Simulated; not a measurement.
## SiRu₃ and its competing phases

The calculation used DFT PBE, scalar-relativistic, plane waves, PAW. All cells share a 420 eV cutoff and Γ-centred k meshes spaced about 0.3 Å⁻¹ or finer (0.25 for metals, 2π included). No spin polarisation.

The zero of energy is the elements' standard structures at the same level; no fitted shifts are applied.

Temperature and zero-point effects are left out.

The competitors are the elements and 4 reference phases of this chemical system (from databases or known types: Si2Ru, Si3Ru2, Si3Ru5, SiRu), relaxed at the same level; other known phases may be missing.

The candidate was reached from: random cell.

```
Si Ru
1.0
     2.82530    0.00000    0.00000
     0.00000    2.82530    0.00000
     0.00000    0.00000    6.64914
Si Ru
1 3
Direct
  0.50000 0.50000 0.50000
  0.00000 0.00000 0.27959
  0.00000 0.00000 0.72040
  0.50000 0.50000 0.00000
```

Q: Into what would it decompose?

A: Its formation energy is -0.240 eV/atom. The lowest competing mixture at this composition is this:

```tsv
phase	space group	source	share of atoms	ΔE_f (eV/atom)
Ru	-	element	0.5000	0.000
SiRu	P2_13 (No. 198)	Materials Project	0.5000	-0.633
```

The mixture lies at -0.317 eV/atom, and the candidate lies 77 meV/atom above it. The candidate matches no cell in the subsets of the Crystallography Open Database and the Materials Project at hand. It is metastable at best. Phonons aren't part of this comparison.
